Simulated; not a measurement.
Starting cell, TiPbO3 (tetragonal-perovskite type, space group P4mm):

```
CELL_PARAMETERS angstrom
      3.83878     0.00000     0.00000
      0.00000     3.83878     0.00000
      0.00000     0.00000     4.78233
ATOMIC_POSITIONS crystal
  Ti 0.50000 0.50000 0.48112
  Pb 0.00000 0.00000 0.04010
  O  0.50000 0.50000 0.84495
  O  0.50000 0.00000 0.36991
  O  0.00000 0.50000 0.36991
```

Two-dimensional scan of atom 4 (O, nearest neighbour Ti at 1.992 Å; its periodic images, 3.8 Å or more away, move with it): u runs along (1.000, 0.000, 0.000), v along (0.000, 0.000, 1.000) (Cartesian). Cell and other atoms are fixed.

Computed with PBE (plane waves to 420 eV, PAW, scalar-relativistic). k mesh 7×7×6 (Γ-centred), Fermi-Dirac smearing 0.05 eV. Energies are smeared free energies. Spin-orbit coupling is left out, though Pb is heavy. TiPbO3 is run without spin polarisation. TiPbO3 was relaxed with its symmetry unable to fall. The zero of ΔE is the undisplaced structure. Axes are in Å.

### Question
What ΔE (eV/cell) does the calculation give at all points of the grid u = -0.300, -0.150, 0.000, 0.150, 0.300 by v = -0.300, -0.150, 0.000, 0.150, 0.300?

### Answer
ΔE (eV/cell), with u across and v down:

| v \ u | -0.300 | -0.150 | 0.000 | 0.150 | 0.300 |
|---|---|---|---|---|---|
| -0.300 | 0.813 | 0.421 | 0.298 | 0.421 | 0.813 |
| -0.150 | 0.447 | 0.160 | 0.069 | 0.160 | 0.447 |
| 0.000 | 0.284 | 0.069 | 0.000 | 0.069 | 0.284 |
| 0.150 | 0.279 | 0.111 | 0.058 | 0.111 | 0.279 |
| 0.300 | 0.392 | 0.256 | 0.213 | 0.256 | 0.392 |

(A displaced cell: forces are minus the slopes of the energy, force constants its curvatures, and phonons follow from these.)
